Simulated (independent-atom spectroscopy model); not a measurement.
**Cs₂CdCl₄: microprobe k-ratios**

Material: Cs₂CdCl₄, density 3.698 g/cm³ (from a cell in the Crystallography Open Database). k-ratios are calculated against notional pure-element standards by Monte Carlo with 8000 tracks; absorption is included, secondary fluorescence is not, and H to Be give no line.

Beam 25 keV at normal incidence, take-off angle 40°.

```csv
line,mass share (%),k-ratio,k / mass fraction,escaping fraction,mean depth (nm)
Cs Lα,51.1,0.421,0.82,0.73,1000
Cd Lα,21.6,0.173,0.80,0.63,1100
Cl Kα,27.3,0.222,0.81,0.63,1100
```

Run: 1.2 s of CPU time on 1 thread of Intel(R) Xeon(R) Processor @ 2.60GHz (shared host), peak memory 0.87 GiB. The time includes the standards where they had not yet been cached.
